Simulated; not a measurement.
Consider the following.

Ba2HfO4:
```cif
data_Ba2HfO4
_chemical_formula_sum 'Ba2 Hf1 O4'
_space_group_name_H-M_alt 'P 1'
_space_group_IT_number 1
_cell_length_a 7.28337
_cell_length_b 7.28337
_cell_length_c 7.28337
_cell_angle_alpha 146.921
_cell_angle_beta 146.921
_cell_angle_gamma 47.481
loop_
_space_group_symop_operation_xyz
  'x, y, z'
loop_
_atom_site_label
_atom_site_type_symbol
_atom_site_fract_x
_atom_site_fract_y
_atom_site_fract_z
_atom_site_occupancy
Ba1 Ba 0.35264 0.35264 0.00000 1
Ba2 Ba 0.64736 0.64736 0.00000 1
Hf1 Hf 0.00000 0.00000 0.00000 1
O1 O 0.50000 0.00000 0.50000 1
O2 O 0.00000 0.50000 0.50000 1
O3 O 0.15739 0.15739 0.00000 1
O4 O 0.84261 0.84261 0.00000 1
```

This is the PBEsol-relaxed structure.

### Question
All from the unnamed program at the PBEsol level (PAW), unless another level is named. Give the Born charges (a third of the trace).

### Answer
Ba +2.71, Hf +5.48, O -2.79 to -2.67 e.

### Question
Give the electronic dielectric constant ε∞ (DFPT).

### Answer
4.43 (xx = yy), 4.56 (zz).

Space group I4/mmm. The workflow started from a Materials Project entry (that database holds measured and hypothetical structures alike); the Crystallography Open Database copy checked does not list it. Its standing as an ambient phase is unchecked. The cell was relaxed with PBEsol under the symmetry of its start; whether a distortion lowers the energy is not shown. No spin polarisation was allowed. Spin–orbit coupling is left out wherever it is not named.

Potentials: the later of the program's two PAW sets.
